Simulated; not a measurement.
CuI (zinc blende, F-43m) at seven volumes, the unnamed program at the PBEsol level (PAW), scaled uniformly. One row is withheld.

| V (Å³/atom) | P (GPa) | gap on the k-mesh (eV) |
|---|---|---|
| 23.833 | 5.95 | 1.46 |
| 24.619 | 3.59 | 1.36 |
| 25.404 | ? | ? |
| 26.190 | 0.00 | 1.17 |
| 26.976 | -1.35 | 1.09 |
| 27.761 | -2.47 | 1.02 |
| 28.547 | -3.40 | 0.95 |

Fit the shown pressures and predict the withheld one.

P = (3/2)B₀(x^(7/2) − x^(5/2))[1 + (3/4)(B′ − 4)(x − 1)] with x = (V₀/V)^(2/3). Least squares on the six rows gives V₀ = 26.191 Å³/atom, B₀ = 49.4 GPa, B′ = 5.19. At V = 25.404, x = 1.0205 and P = 1.63 GPa. The run itself gave 1.63 GPa.

Do the same for the gap.

A parabola in y = ln(V/V₀) gives E_g = 1.17 + (-2.8)y + (3)y² eV; at y = -0.0305 that is 1.26 eV. The run gave 1.26 eV.

The PBEsol relaxation kept the symmetry of its start. No spin polarisation was allowed. Scalar-relativistic: spin–orbit coupling is off unless named, which matters more the heavier the elements.

Potentials: the later of the program's two PAW sets.
